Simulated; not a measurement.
Ti$_{2}$F$_{2}$N:
```yaml
crystal:
  lattice:
    - [2.88149, 0.00000, 0.00000]
    - [-1.44074, 2.49544, 0.00000]
    - [0.00000, 0.00000, 36.00000]
  atoms:
    - { symbol: F, position: [0.00000, 0.00000, 0.42928] }
    - { symbol: Ti, position: [0.66667, 0.33333, 0.46536] }
    - { symbol: N, position: [0.00000, 0.00000, 0.50000] }
    - { symbol: Ti, position: [0.33333, 0.66667, 0.53464] }
    - { symbol: F, position: [0.00000, 0.00000, 0.57072] }
```
The run is spin-polarised; directions of the spins, atom by atom: 0 ↑ 0 ↑ 0.
The layer is periodic in x and y and isolated along z.

Relaxed with r²SCAN+D4.

All from the unnamed program at the r²SCAN+D4 level (PAW), unless another level is named. Give the electronic character.

metallic.

Give the work function.

4.91 eV.

Space group P-3m1 (M2XT2 MXene (hcp sites)-type). The layer was typed in or built on a layer type; whether it exists free-standing was not checked. Symmetry was held in the r²SCAN+D4 relaxation; its stability against distortions is not shown here. Magnetic state: ferromagnetic, the only order run, not a proven ground state. Other orbital occupations within this spin state were not tried. No Hubbard U is applied. The compound may be a true metal, but semilocal functionals without U, or a wrong spin order, can also close a gap.

Potentials: the later of the program's two PAW sets.
